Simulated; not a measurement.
Property card for Nd

Nd:
```
CELL_PARAMETERS angstrom
      3.39195     0.00000     0.00000
     -1.69597     2.93751     0.00000
      0.00000     0.00000    10.91665
ATOMIC_POSITIONS crystal
  Nd 0.00000 0.00000 0.00000
  Nd 0.00000 0.00000 0.50000
  Nd 0.33333 0.66667 0.25000
  Nd 0.66667 0.33333 0.75000
```
Starting moments (μB, in the order of the atoms Nd Nd Nd Nd): 3.9 3.9 3.8 3.8.

Space group P6_3/mmc (No. 194), dhcp (α-La type); conventional cell a = b = 3.392 Å, c = 10.917 Å, α = β = 90.00°, γ = 120.00°.

Method: the unnamed program at the PBEsol level (PAW). Geometry: relaxed at this level of theory. Other levels are named where they apply.

**Cell and energy**

- Volume per atom: 27.19 Å³
- Density: 8.81 g/cm³

**Electronic structure**

- Electronic character = metallic (no gap)
- Density of states at the Fermi level = 4.8 states/eV per atom (mean over ±0.08 eV)

**Magnetism**

* **Magnetic order**: ferromagnetic
* **Net moment**: 3.83 μB per atom

The PBEsol relaxation kept the symmetry of its start. Spin order of the final state: ferromagnetic, chosen from 3 collinear starts compared on coarse meshes (ties went to the first, and starts can fall back to one state), not a proven ground state. The volume lies over 15 % below that of the usual cell of this phase: another minimum, or an error of the functional. Caveat: open 4f shells can settle in a state that is not the lowest. No Hubbard U is applied. Axis ratios of metals converge slowly with the k-mesh, so a and c are less sure than the volume. Scalar-relativistic: spin–orbit coupling is off unless named, which matters more the heavier the elements.

Potentials: the later of the program's two PAW sets.
